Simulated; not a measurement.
A run. Input:

Input:
```yaml
crystal:
  lattice:
    - [0.0, 1.890086491, 1.890086491]
    - [1.890086491, 0.0, 1.890086491]
    - [1.890086491, 1.890086491, 0.0]
  atoms:
    - { symbol: Rh, position: [0.0, 0.0, 0.0] }
kpoints:
  mp_grid: { grid: [18, 18, 18] }
  band_path:
    path:
      - [[0.0, 0.0, 0.0], [0.5, 0.0, 0.5], [0.625, 0.25, 0.625]]  # Γ-X-U
      - [[0.375, 0.375, 0.75], [0.0, 0.0, 0.0], [0.5, 0.5, 0.5], [0.5, 0.25, 0.75], [0.5, 0.0, 0.5]]  # K-Γ-L-W-X
    npoints: 18
basis: { xc_grid: 2 }
hamiltonian:
  xc: pbesol
  pseudopotentials: { paw: { folder: ./paw }, kind: paw }
scf:
  n_extra_bands: 8
  convergence: { dr2_threshold: 0.0000000001 }
  occupations: { method: gaussian, width: 0.1 }
checkpoint: { write: metal.run }
output:
  forces: true
  stress: true
  eigenvalues: true
  cutoff_correction: 700 eV
  dos:
    e_range: [-15.0, 12.0]
    de: 0.05
    nscf_kmesh: { grid: [28, 28, 28] }
    projected: { site_lists: { cell: [Rh] } }
```

Output (shortened):

```
Pseudopotential: Rh, paw, valence charge 17
Functional definition: PBEsol
Crystal: 1 atoms, lattice volume = 13.504 Å³
Basis set: ecut = 420 eV, 259 PW (Γ), exchange–correlation on 36×36×36 points (8 copies of the dense FFT grid, shifted against one another)
Bands: 17, of which v1, the nominal top of the filled ones, is band 9 counted from 1 (8 counted from 0)
Symmetry: 48 space group operations
Space group: Fm-3m (ITA 225), of the structure as read, at distance tolerance 2.4e-5 Å
k-points: 195 of 5832
SCF iter   1: F=—  HF=-6339.386616 eV  |F-HF|=—  |Δ(HF+E_count)|=         —  Δρ=1.22e-1  dr2=1.86e0  ethr=3.10e-3  ⟨swp⟩=5.1  Hψ=16495  notcnv=0  defer=37
preconditioner: auto → none
SCF iter   2: F=—  HF=-6338.847806 eV  |F-HF|=—  |Δ(HF+E_count)|=   5.39e-1  Δρ=4.62e-2  dr2=1.62e-1  ethr=3.10e-3  ⟨swp⟩=2.4  Hψ=7405  notcnv=0  defer=612
SCF iter   3: F=—  HF=-6338.795512 eV  |F-HF|=—  |Δ(HF+E_count)|=   5.23e-2  Δρ=1.52e-2  dr2=9.09e-3  ethr=9.54e-4  ⟨swp⟩=2.7  Hψ=5542  notcnv=0  defer=612
SCF iter   4: F=—  HF=-6338.793697 eV  |F-HF|=—  |Δ(HF+E_count)|=   1.81e-3  Δρ=9.11e-4  dr2=6.07e-5  ethr=5.34e-5  ⟨swp⟩=1.1  Hψ=2874  notcnv=0  defer=612
SCF iter   5: F=—  HF=-6338.793703 eV  |F-HF|=—  |Δ(HF+E_count)|=   6.08e-6  Δρ=9.68e-5  dr2=4.02e-7  ethr=3.57e-7  ⟨swp⟩=2.1  Hψ=4331  notcnv=0  defer=612
SCF iter   6: F=—  HF=-6338.793705 eV  |F-HF|=—  |Δ(HF+E_count)|=   2.18e-6  Δρ=9.06e-6  dr2=3.63e-9  ethr=2.37e-9  ⟨swp⟩=2.0  Hψ=4608  notcnv=0  defer=612
SCF iter   7: F=—  HF=-6338.793705 eV  |F-HF|=—  |Δ(HF+E_count)|=  8.60e-10  Δρ=1.77e-6  dr2=1.43e-10  ethr=1.00e-12  ⟨swp⟩=8.9  Hψ=15397  notcnv=0
SCF iter   8: F=-6338.793705 eV  HF=-6338.793705 eV  |F-HF|=9.09e-13  |Δ(HF+E_count)|=  4.18e-11  Δρ=6.89e-8  dr2=2.48e-13  ethr=1.00e-12  ⟨swp⟩=3.1  Hψ=7475  notcnv=0
SCF 1 converged in 8 iterations: F = -6338.793705 eV  dr2 = 2.48e-13
NSCF: frozen V_eff on 110 k-points
NSCF: frozen V_eff on 624 k-points
SCF converged after 8 iterations
Free energy (F): -6338.793705 eV
Harris-Foulkes:  -6338.793705 eV  (|F-HF|=9.09e-13)
Internal energy: -6338.787110 eV  (E = F + TS)
E sigma→0 (E₀):  -6338.790408 eV
Entropy (-TS):   -0.006595 eV (-6.595 meV/atom)
Estimated correction to a cutoff of 700 eV: -0.001888 eV
Fermi energy:    22.792710 eV
--- Per-component energies (eV) ---
  E_band       = -79.591790
  E_kinetic    = 537.855328
  E_local      = -1449.539295  (includes V_loc(G=0)·N_el)
  E_nonlocal   = 300.038293
  E_hartree    = 537.445875
  E_xc         = -200.979257
  E_vxc        = -253.129747  (∫ρ·V_xc dr)
  E_paw        = -3540.204520  (= ΣΔE_a)
  E_vpaw       = -289.708146  (= ΣTr[D̂ρ^β])
  E_aug_tail   = 0.000047  (compensation charges beyond the density's cutoff)
  E_ewald      = -2523.679782
  E_core_change = 0.276201  (= ΣΔE_core)
  E_smearing   = -0.006595  (= −TS)
  E_closure    = 0.000000  (closes the sum)
  Σ components = -6338.793705   (vs F -6338.793705, Δ=0.00e0)
  [band-id]    e_kinetic+e_local+e_nonlocal+2·e_hartree+e_vxc+e_vpaw+e_augmentation_tail = -79.591770   (vs E_band -79.591790, Δ=1.95e-5)
--- Forces (eV/Å), atoms counted from 1 ---
  atom   1  Rh     0.00000000     0.00000000     0.00000000
  max |Σ_I F_I| component: 0.0 eV/Å
--- Stress (GPa, compression-positive) ---
        0.000116       0.000000       0.000000
        0.000000       0.000116       0.000000
        0.000000       0.000000       0.000116
  P = ⅓ Tr σ = 0.0001 GPa (0.001 kbar)
--- Band table (eV; the first three rows and the last of 195) ---
  k-point 0: bands = ["-56.0982", "-23.5548", "-23.5548", "-23.5548", "14.6057", "19.5935", "19.5935", "19.5935", "21.7674", "21.7674", "38.5059", "43.9138", "43.9138", "43.9138", "49.8835", "55.1552", "55.1552"]
  k-point 1: bands = ["-56.0945", "-23.5793", "-23.5581", "-23.5581", "14.7321", "19.5361", "19.6442", "19.6442", "21.7386", "21.7386", "38.6910", "43.2587", "44.0984", "44.0984", "50.6135", "54.3558", "54.7397"]
  k-point 2: bands = ["-56.0840", "-23.6494", "-23.5676", "-23.5676", "15.0948", "19.3923", "19.7766", "19.7766", "21.6765", "21.6765", "39.1896", "41.8715", "44.6375", "44.6375", "51.2785", "53.5557", "53.5557"]
  k-point 194: bands = ["-55.9349", "-24.1104", "-24.0319", "-23.8509", "17.5357", "18.3955", "19.3427", "21.6106", "23.8104", "31.7061", "33.1940", "34.1418", "35.5816", "47.7164", "48.9271", "52.2855", "57.7054"]
```

Cost: about 9 core-seconds (a rough figure) on shared cores.

The cell was relaxed with PBEsol under the symmetry of its start. No spin polarisation was allowed. Spin–orbit coupling is left out wherever it is not named.

Potentials: the earlier of the program's two PAW sets. The files were generated under PBE; for other functionals the program regenerates the frozen cores, and for LDA and PBEsol the local potential too.

The program is a plane-wave DFT code.
